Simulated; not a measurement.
Input:

Input:
```yaml
crystal:
  lattice:
    - [-1.577536908, 1.577536908, 1.577536908]
    - [1.577536908, -1.577536908, 1.577536908]
    - [1.577536908, 1.577536908, -1.577536908]
  atoms:
    - { symbol: W, position: [0.0, 0.0, 0.0] }
kpoints:
  mp_grid: { grid: [18, 18, 18] }
basis: { xc_grid: 2 }
hamiltonian:
  xc: pbesol
  pseudopotentials: { kind: paw }
scf:
  occupations: { method: gaussian, width: 0.1 }
relax:
  f_tol: 0.01
  max_steps: 60
  cell: { stress_tol: 0.015 }
output: { eigenvalues: true }
```

Output (shortened):

```
Pseudopotential: W, paw, valence charge 14
Functional definition: PBEsol
Crystal: 1 atoms, lattice volume = 15.704 Å³
Basis set: ecut = 420 eV, 321 PW (Γ), exchange–correlation on 40×40×40 points (8 copies of the dense FFT grid, shifted against one another)
Bands: 11, of which v1, the nominal top of the filled ones, is band 7 counted from 1 (6 counted from 0)
Symmetry: 48 space group operations
Space group: Im-3m (ITA 229), of the structure as read, at distance tolerance 2.5e-5 Å
k-points: 195 of 5832
SCF iter   1: F=—  HF=-10256.562740 eV  |F-HF|=—  |Δ(HF+E_count)|=         —  Δρ=1.90e-3  dr2=1.08e-4  ethr=1.77e-3  ⟨swp⟩=5.0  Hψ=11250  notcnv=0
preconditioner: auto → none
SCF iter   2: F=—  HF=-10256.562542 eV  |F-HF|=—  |Δ(HF+E_count)|=   1.98e-4  Δρ=1.02e-3  dr2=3.65e-5  ethr=7.69e-7  ⟨swp⟩=2.1  Hψ=4863  notcnv=0
SCF iter   3: F=—  HF=-10256.562586 eV  |F-HF|=—  |Δ(HF+E_count)|=   4.31e-5  Δρ=3.07e-4  dr2=1.30e-5  ethr=2.61e-7  ⟨swp⟩=2.0  Hψ=3317  notcnv=0
SCF iter   4: F=—  HF=-10256.562580 eV  |F-HF|=—  |Δ(HF+E_count)|=   5.60e-6  Δρ=1.00e-4  dr2=1.30e-6  ethr=9.26e-8  ⟨swp⟩=2.9  Hψ=3328  notcnv=0
SCF iter   5: F=—  HF=-10256.562579 eV  |F-HF|=—  |Δ(HF+E_count)|=   5.87e-7  Δρ=3.06e-5  dr2=1.09e-7  ethr=9.30e-9  ⟨swp⟩=3.0  Hψ=3497  notcnv=0
SCF iter   6: F=-10256.562579 eV  HF=-10256.562579 eV  |F-HF|=1.63e-9  |Δ(HF+E_count)|=   5.27e-8  Δρ=4.16e-6  dr2=1.94e-9  ethr=7.14e-10  ⟨swp⟩=4.8  Hψ=7856  notcnv=0
SCF 1 converged in 6 iterations: F = -10256.562579 eV  dr2 = 1.94e-9
relax step   1: F+E_penalty+E_count = -10256.56257931 eV  Δ(F+E_penalty+E_count) = +0.000e0 eV  max|allowed force component| = 0.000e0 eV/Å  Δτ_max = 0.0000 Å  P = -0.223 GPa  Ω = 15.704 Å³  (6 SCF iters, dr2 threshold 1.00e-7 eV, accepted)
Crystal: 1 atoms, lattice volume = 15.664 Å³
iter 1 solved again at ethr=6.60e-9 eV; its pass at ethr=3.10e-3 eV (dr2=9.24e-7 eV) is discarded
SCF iter   1: F=—  HF=-10256.562548 eV  |F-HF|=—  |Δ(HF+E_count)|=         —  Δρ=8.94e-5  dr2=3.00e-7  ethr=6.60e-9  ⟨swp⟩=2.2  Hψ=14326  notcnv=0
preconditioner: auto → none
SCF iter   2: F=-10256.562548 eV  HF=-10256.562548 eV  |F-HF|=8.81e-8  |Δ(HF+E_count)|=   4.17e-7  Δρ=4.48e-5  dr2=7.26e-8  ethr=7.14e-10  ⟨swp⟩=3.1  Hψ=7731  notcnv=0
SCF 2 converged in 2 iterations: F = -10256.562548 eV  dr2 = 7.26e-8
relax step   2: F+E_penalty+E_count = -10256.56254781 eV  Δ(F+E_penalty+E_count) = +3.151e-5 eV  max|allowed force component| = 0.000e0 eV/Å  Δτ_max = 0.0000 Å  P = +0.606 GPa  Ω = 15.664 Å³  energy of the carried Pulay correction = +1.552e-5 eV  (2 SCF …
Crystal: 1 atoms, lattice volume = 15.693 Å³
iter 1 solved again at ethr=2.63e-9 eV; its pass at ethr=3.10e-3 eV (dr2=3.69e-7 eV) is discarded
SCF iter   1: F=—  HF=-10256.562592 eV  |F-HF|=—  |Δ(HF+E_count)|=         —  Δρ=2.22e-5  dr2=2.36e-8  ethr=2.63e-9  ⟨swp⟩=2.3  Hψ=14333  notcnv=0
preconditioner: auto → none
SCF iter   2: F=—  HF=-10256.562591 eV  |F-HF|=—  |Δ(HF+E_count)|=   6.89e-7  Δρ=1.02e-5  dr2=4.26e-9  ethr=1.69e-10  ⟨swp⟩=2.9  Hψ=3424  notcnv=0
SCF iter   3: F=—  HF=-10256.562591 eV  |F-HF|=—  |Δ(HF+E_count)|=   3.79e-9  Δρ=1.32e-6  dr2=7.79e-11  ethr=3.04e-11  ⟨swp⟩=2.0  Hψ=2340  notcnv=0
SCF iter   4: F=—  HF=-10256.562591 eV  |F-HF|=—  |Δ(HF+E_count)|=  7.09e-11  Δρ=2.21e-7  dr2=1.77e-12  ethr=5.57e-13 (applied; sched 1.00e-12)  ⟨swp⟩=2.0  Hψ=3416  notcnv=0
SCF iter   5: F=-10256.562591 eV  HF=-10256.562591 eV  |F-HF|=3.64e-12  |Δ(HF+E_count)|=  7.28e-12  Δρ=1.48e-8  dr2=1.10e-14  ethr=1.00e-12  ⟨swp⟩=4.8  Hψ=7261  notcnv=0
SCF 3 converged in 5 iterations: F = -10256.562591 eV  dr2 = 1.10e-14
relax step   3: F+E_penalty+E_count = -10256.56259095 eV  Δ(F+E_penalty+E_count) = -1.164e-5 eV  max|allowed force component| = 0.000e0 eV/Å  Δτ_max = 0.0000 Å  P = -0.001 GPa  Ω = 15.693 Å³  energy of the carried Pulay correction = +4.174e-6 eV  (5 SCF iters, accepted)
Crystal: 1 atoms, lattice volume = 15.693 Å³
iter 1 solved again at ethr=4.64e-8 eV; its pass at ethr=3.10e-3 eV (dr2=6.49e-6 eV) is discarded
SCF iter   1: F=—  HF=-10256.562587 eV  |F-HF|=—  |Δ(HF+E_count)|=         —  Δρ=1.54e-6  dr2=6.13e-11  ethr=4.64e-8  ⟨swp⟩=3.0  Hψ=17425  notcnv=0
preconditioner: auto → none
SCF iter   2: F=—  HF=-10256.562587 eV  |F-HF|=—  |Δ(HF+E_count)|=   2.22e-7  Δρ=5.94e-7  dr2=6.92e-12  ethr=4.38e-13 (applied; sched 1.00e-12)  ⟨swp⟩=3.6  Hψ=4689  notcnv=0
SCF iter   3: F=-10256.562587 eV  HF=-10256.562587 eV  |F-HF|=3.64e-12  |Δ(HF+E_count)|=  9.09e-12  Δρ=2.06e-7  dr2=7.83e-13  ethr=1.00e-12  ⟨swp⟩=5.8  Hψ=9386  notcnv=0
SCF 4 converged in 3 iterations: F = -10256.562587 eV  dr2 = 7.83e-13
relax step   4: F+E_penalty+E_count = -10256.56258739 eV  Δ(F+E_penalty+E_count) = +3.558e-6 eV  max|allowed force component| = 0.000e0 eV/Å  Δτ_max = 0.0000 Å  P = -0.001 GPa  Ω = 15.693 Å³  stress off target by 1.11e-3 GPa  SCF on the basis re-selected at …
basis re-selected at this cell: Δ(F+E_penalty+E_count) = +3.558e-6 eV, ΔP =  0.000 GPa vs the last step
SCF converged after 3 iterations
Stability not checked: this state was not tested for a lower state beside it, because too few of the mixer's solves of this state at the end of the SCF gave a …
Free energy (F): -10256.562587 eV
Harris-Foulkes:  -10256.562587 eV  (|F-HF|=3.64e-12)
Internal energy: -10256.559161 eV  (E = F + TS)
E sigma→0 (E₀):  -10256.560874 eV
Entropy (-TS):   -0.003426 eV (-3.426 meV/atom)
Fermi energy:    22.699832 eV
--- Per-component energies (eV) ---
  E_band       = -80.046571
  E_kinetic    = 450.740427
  E_local      = -594.155723  (includes V_loc(G=0)·N_el)
  E_nonlocal   = 3.032996
  E_hartree    = 213.197103
  E_xc         = -265.432278
  E_vxc        = -238.907571  (∫ρ·V_xc dr)
  E_paw        = -8436.079978  (= ΣΔE_a)
  E_vpaw       = -127.150848  (= ΣTr[D̂ρ^β])
  E_aug_tail   = -0.000058  (compensation charges beyond the density's cutoff)
  E_ewald      = -1628.083441
  E_core_change = 0.221792  (= ΣΔE_core)
  E_smearing   = -0.003426  (= −TS)
  E_closure    = 0.000000  (closes the sum)
  Σ components = -10256.562587   (vs F -10256.562587, Δ=0.00e0)
  [band-id]    e_kinetic+e_local+e_nonlocal+2·e_hartree+e_vxc+e_vpaw+e_augmentation_tail = -80.046572   (vs E_band -80.046571, Δ=-9.02e-7)
--- Forces (eV/Å), atoms counted from 1 ---
  atom   1  W      0.00000000     0.00000000     0.00000000
  max |Σ_I F_I| component: 0.0 eV/Å
--- Stress (GPa, compression-positive) ---
       -0.001107       0.000000       0.000000
        0.000000      -0.001107       0.000000
        0.000000       0.000000      -0.001107
  P = ⅓ Tr σ = -0.0011 GPa (-0.011 kbar)
--- Band table (eV; the first three rows and the last of 195) ---
  k-point 0: bands = ["-51.3599", "-14.9348", "-14.9348", "-14.9348", "13.0098", "21.4473", "21.4473", "21.4473", "24.9559", "24.9559", "37.2527"]
  k-point 1: bands = ["-51.3557", "-14.9787", "-14.9484", "-14.9350", "13.1620", "21.3546", "21.4275", "21.5945", "24.8055", "24.9573", "37.3829"]
  k-point 2: bands = ["-51.3435", "-15.1037", "-14.9875", "-14.9357", "13.6012", "21.0986", "21.3400", "22.0315", "24.4846", "24.9688", "37.7114"]
  k-point 194: bands = ["-51.1130", "-15.8716", "-15.8716", "-15.8716", "16.7718", "16.7718", "27.9505", "27.9505", "27.9505", "31.0381", "31.0381"]
--- Relaxed structure (3 steps of the walk, 2 accepted, 1 SCFs on fresh bases) ---
  F+E_penalty+E_count = -10256.56258739 eV   max|allowed force component| = 0.000e0 eV/Å   (the final SCF, on the basis selected at the relaxed cell)
  cell:  # Å, volume = 15.6929 Å³
    - [-1.5771795459061995, 1.5771795459061995, 1.5771795459061995]
    - [1.5771795459061995, -1.5771795459061995, 1.5771795459061995]
    - [1.5771795459061995, 1.5771795459061995, -1.5771795459061995]
  atoms:
    - { symbol: W, position: [0.0, 0.0, 0.0] }
```

Cost: very roughly 14 core-seconds on shared cores.

The PBEsol relaxation kept the symmetry of its start. The run is not spin-polarised. Scalar-relativistic: spin–orbit coupling is off unless named, which matters more the heavier the elements.

Potentials: the later of the program's two PAW sets.

The program is a plane-wave DFT code.
